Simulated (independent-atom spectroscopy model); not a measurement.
**Electron mean free paths of Cs₂HfF₆**

Material: Cs₂HfF₆, density 5.244 g/cm³ (from a cell in the Crystallography Open Database). Calculated: TPP-2M for λ, Dirac partial waves of free atoms for elastic scattering, and the effective attenuation length L = λ(1 − 0.738 ω), ω being the single-scattering albedo. The TPP-2M gap parameter is set to 0, which shortens the paths if the solid is an insulator. Both formulas are extrapolated above 2 keV.

TPP-2M valence count per formula unit: 48; free-electron plasmon energy 19.3 eV.

```csv
energy (eV),inelastic λ (nm),elastic (nm),transport (nm),albedo,attenuation length (nm)
100,0.505,0.420,1.13,0.309,0.390
500,1.22,0.917,3.77,0.244,0.997
753,1.63,1.14,5.59,0.226,1.36
1000,2.02,1.34,7.54,0.211,1.71
1200,2.32,1.49,9.34,0.199,1.98
1400,2.62,1.63,11.2,0.190,2.25
1590,2.89,1.75,13.0,0.182,2.51
2000,3.47,2.01,17.4,0.167,3.05
```
